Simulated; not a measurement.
With plane-wave PAW r²SCAN+D4, Si₂MoN₄ in the hexagonal phase (P6_3/mmc; Mo on 2c, N on 4f, Si on 4f, N on 4e) relaxes to a = 2.887 Å, c = 20.828 Å. Mo has 6 nearest neighbours from 2.08 Å (trigonal prismatic); Si has 4 nearest neighbours from 1.73 Å (tetrahedral); N on 4e has 3 nearest neighbours from 1.74 Å (trigonal pyramidal). Against the elements it lies at -1.13 eV/atom, with no fitted shifts.

The Kohn–Sham gap is 1.84 eV (indirect). The valence maximum lies at Γ and the conduction minimum on the H–K line, 6 % of the way from H (4 equivalent valleys). HSE06 on the same cell gives 2.32 eV. Gap from r²SCAN+D4 with spin–orbit coupling: 1.84 eV. The hole mass is 1.1, 1.1, 1.4 mₑ (principal values). The magnetic state found is non-magnetic (starting moments vanished).

Bader charges are Mo +1.78, N -2.38 to -1.70, Si +3.18 e.

The start of the workflow was typed in or built on a structure type; neither database checked (COD, Materials Project) lists it. Whether it is the stable phase at ambient conditions was not checked. Symmetry was held in the r²SCAN+D4 relaxation; its stability against distortions is not shown here. The workflow began spin-polarised and lost its moments. The references are the lowest solids computed at this level, not always the standard phases (solids in place of the gases). Spin–orbit coupling is left out wherever it is not named.

Potentials: the earlier of the program's two PAW sets. The files were generated under PBE; for other functionals the program regenerates the frozen cores, and for LDA and PBEsol the local potential too.
